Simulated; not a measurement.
A relaxation computed with an electronic-structure code, from input to last step.

```yaml
crystal:
  lattice:
    - [5.8567886753, 0.0, 0.0]
    - [0.0, 6.0351203818, 0.0]
    - [0.0, 0.0, 3.9420693007]
  atoms:
    - { symbol: Tl, position: [0.225, 0.825, 0.5] }
    - { symbol: Tl, position: [0.725, 0.675, 0.0] }
    - { symbol: Tl, position: [0.775, 0.175, 0.5] }
    - { symbol: Tl, position: [0.275, 0.325, 0.0] }
    - { symbol: Pd, position: [0.5, 0.5, 0.5] }
    - { symbol: Pd, position: [0.0, 0.0, 0.0] }
basis:
  ecutwfc: 420
kpoints:
  mp_grid: { grid: [4, 4, 4] }
hamiltonian:
  xc: pbe
scf:
  occupations: { method: gaussian, width: 0.1 }
  lower_state_search: "off"
output:
  forces: true
  stress: true
  eigenvalues: true
relax:
  adjacent_minimum: "off"
  f_tol: 0.04
  max_steps: 70
  cell: { stress_tol: 0.4 }
```

```bash
dft run input.yaml --threads 1 --pin off --max-ram 2560MiB --backend cpu --events-out ev --progress --plain --runs-dir out
```

Computed with DFT PBE, scalar-relativistic, plane waves, PAW.

Of 18 frames 10 are shown, positions in Å and forces in eV/Å; the SCF threshold varies from step to step. Steps run on the plane waves of an earlier cell, with a Pulay correction in the pressure. The basis is chosen afresh for the last frame, the zero of the energies, and at times for earlier ones too; energy and pressure step there, also at an unchanged geometry. Here that happened at step 6 (-3 meV/atom, 0.1 GPa); the frames before carry an error of that size. The mark taken_back stands on steps that the optimiser undid.

```xyz
6
Lattice="5.8568 0.0000 0.0000 0.0000 6.0351 0.0000 0.0000 0.0000 3.9421" Properties=species:S:1:pos:R:3:forces:R:3 pbc="T T T" step=1 free_energy_over_end_meV_per_atom=337.33 pressure_GPa=18.55
Tl    1.3178    4.9790    1.9710    0.3112    0.1016    0.0000
Tl    4.2462    4.0737    0.0000    0.3112   -0.1016    0.0000
Tl    4.5390    1.0561    1.9710   -0.3112   -0.1016    0.0000
Tl    1.6106    1.9614    0.0000   -0.3112    0.1016    0.0000
Pd    2.9284    3.0176    1.9710    0.0000    0.0000    0.0000
Pd    0.0000    0.0000    0.0000    0.0000    0.0000    0.0000
6
Lattice="6.1919 0.0000 0.0000 0.0000 6.3767 0.0000 0.0000 0.0000 4.2600" Properties=species:S:1:pos:R:3:forces:R:3 pbc="T T T" step=3 free_energy_over_end_meV_per_atom=77.68 pressure_GPa=1.54
Tl    1.4035    5.2919    2.1300   -0.0145    0.0369    0.0000
Tl    4.4995    4.2732    0.0000   -0.0145   -0.0369    0.0000
Tl    4.7884    1.0848    2.1300    0.0145   -0.0369    0.0000
Tl    1.6925    2.1035    0.0000    0.0145    0.0369    0.0000
Pd    3.0960    3.1884    2.1300    0.0000    0.0000    0.0000
Pd    0.0000    0.0000    0.0000    0.0000    0.0000    0.0000
6
Lattice="6.3512 0.0000 0.0000 0.0000 6.2838 0.0000 0.0000 0.0000 4.3349" Properties=species:S:1:pos:R:3:forces:R:3 pbc="T T T" step=5 free_energy_over_end_meV_per_atom=72.32 pressure_GPa=0.20
Tl    1.3878    5.1968    2.1675   -0.0149    0.0109    0.0000
Tl    4.5634    4.2289    0.0000   -0.0149   -0.0109    0.0000
Tl    4.9634    1.0870    2.1675    0.0149   -0.0109    0.0000
Tl    1.7878    2.0549    0.0000    0.0149    0.0109    0.0000
Pd    3.1756    3.1419    2.1675    0.0000    0.0000    0.0000
Pd    0.0000    0.0000    0.0000    0.0000    0.0000    0.0000
6
Lattice="6.5211 0.0000 0.0000 0.0000 6.0811 0.0000 0.0000 0.0000 4.3721" Properties=species:S:1:pos:R:3:forces:R:3 pbc="T T T" step=7 free_energy_over_end_meV_per_atom=67.68 pressure_GPa=0.11
Tl    1.4214    5.0572    2.1861   -0.0056    0.0127    0.0000
Tl    4.6819    4.0645    0.0000   -0.0056   -0.0127    0.0000
Tl    5.0996    1.0240    2.1861    0.0056   -0.0127    0.0000
Tl    1.8391    2.0166    0.0000    0.0056    0.0127    0.0000
Pd    3.2605    3.0406    2.1861    0.0000    0.0000    0.0000
Pd    0.0000    0.0000    0.0000    0.0000    0.0000    0.0000
6
Lattice="6.9993 0.0000 0.0000 0.0000 5.5087 0.0000 0.0000 0.0000 4.4235" Properties=species:S:1:pos:R:3:forces:R:3 pbc="T T T" step=9 free_energy_over_end_meV_per_atom=62.35 pressure_GPa=-0.46
Tl    1.6319    4.7617    2.2118   -0.1620    0.1622    0.0000
Tl    5.1315    3.5013    0.0000   -0.1620   -0.1622    0.0000
Tl    5.3674    0.7470    2.2118    0.1620   -0.1622    0.0000
Tl    1.8678    2.0074    0.0000    0.1620    0.1622    0.0000
Pd    3.4996    2.7543    2.2118    0.0000    0.0000    0.0000
Pd    0.0000    0.0000    0.0000    0.0000    0.0000    0.0000
6
Lattice="6.9753 0.0000 0.0000 0.0000 5.3740 0.0000 0.0000 0.0000 4.4425" Properties=species:S:1:pos:R:3:forces:R:3 pbc="T T T" step=10 free_energy_over_end_meV_per_atom=53.73 pressure_GPa=-0.44
Tl    1.6814    4.8071    2.2212   -0.0511    0.0779    0.0000
Tl    5.1691    3.2538    0.0000   -0.0511   -0.0779    0.0000
Tl    5.2939    0.5668    2.2212    0.0511   -0.0779    0.0000
Tl    1.8062    2.1202    0.0000    0.0511    0.0779    0.0000
Pd    3.4876    2.6870    2.2212    0.0000    0.0000    0.0000
Pd    0.0000    0.0000    0.0000    0.0000    0.0000    0.0000
6
Lattice="6.7593 0.0000 0.0000 0.0000 5.0708 0.0000 0.0000 0.0000 4.5803" Properties=species:S:1:pos:R:3:forces:R:3 pbc="T T T" step=12 free_energy_over_end_meV_per_atom=29.88 pressure_GPa=-0.09
Tl    1.7691    4.8273    2.2901   -0.2414    0.2525    0.0000
Tl    5.1487    2.7789    0.0000   -0.2414   -0.2525    0.0000
Tl    4.9902    0.2435    2.2901    0.2414   -0.2525    0.0000
Tl    1.6105    2.2919    0.0000    0.2414    0.2525    0.0000
Pd    3.3796    2.5354    2.2901    0.0000    0.0000    0.0000
Pd    0.0000    0.0000    0.0000    0.0000    0.0000    0.0000
6
Lattice="6.7467 0.0000 0.0000 0.0000 4.8610 0.0000 0.0000 0.0000 4.6846" Properties=species:S:1:pos:R:3:forces:R:3 pbc="T T T" step=14 free_energy_over_end_meV_per_atom=59.78 pressure_GPa=1.84 taken_back
Tl    1.5230    4.7133    2.3423    0.9535   -0.0257    0.0000
Tl    4.8964    2.5781    0.0000    0.9535    0.0257    0.0000
Tl    5.2237    0.1476    2.3423   -0.9535    0.0257    0.0000
Tl    1.8503    2.2828    0.0000   -0.9535   -0.0257    0.0000
Pd    3.3734    2.4305    2.3423    0.0000    0.0000    0.0000
Pd    0.0000    0.0000    0.0000    0.0000    0.0000    0.0000
6
Lattice="6.6218 0.0000 0.0000 0.0000 4.7218 0.0000 0.0000 0.0000 4.8220" Properties=species:S:1:pos:R:3:forces:R:3 pbc="T T T" step=16 free_energy_over_end_meV_per_atom=5.33 pressure_GPa=1.18 taken_back
Tl    1.6649    4.7666    2.4110   -0.1304   -0.0874    0.0000
Tl    4.9758    2.3162    0.0000   -0.1304    0.0874    0.0000
Tl    4.9569   -0.0448    2.4110    0.1304    0.0874    0.0000
Tl    1.6460    2.4057    0.0000    0.1304   -0.0874    0.0000
Pd    3.3109    2.3609    2.4110    0.0000    0.0000    0.0000
Pd    0.0000    0.0000    0.0000    0.0000    0.0000    0.0000
6
Lattice="6.6901 0.0000 0.0000 0.0000 4.8003 0.0000 0.0000 0.0000 4.7888" Properties=species:S:1:pos:R:3:forces:R:3 pbc="T T T" step=18 free_energy_over_end_meV_per_atom=0.00 pressure_GPa=0.07
Tl    1.6743    4.7976    2.3944   -0.0016    0.0038    0.0000
Tl    5.0193    2.4028    0.0000   -0.0016   -0.0038    0.0000
Tl    5.0158    0.0027    2.3944    0.0016   -0.0038    0.0000
Tl    1.6708    2.3975    0.0000    0.0016    0.0038    0.0000
Pd    3.3451    2.4001    2.3944    0.0000    0.0000    0.0000
Pd    0.0000    0.0000    0.0000    0.0000    0.0000    0.0000
```

The start puts this composition into another compound's structure type, which needn't suit it. At the end the space group is I4/mmm (tolerance 0.05 Å).

It took 4.8 min on 1 thread of Arm Neoverse V2, with other jobs on the host, peak memory 0.5 GiB.

The k mesh is coarse. Spin–orbit coupling is left out, which can shift energies with elements as heavy as these.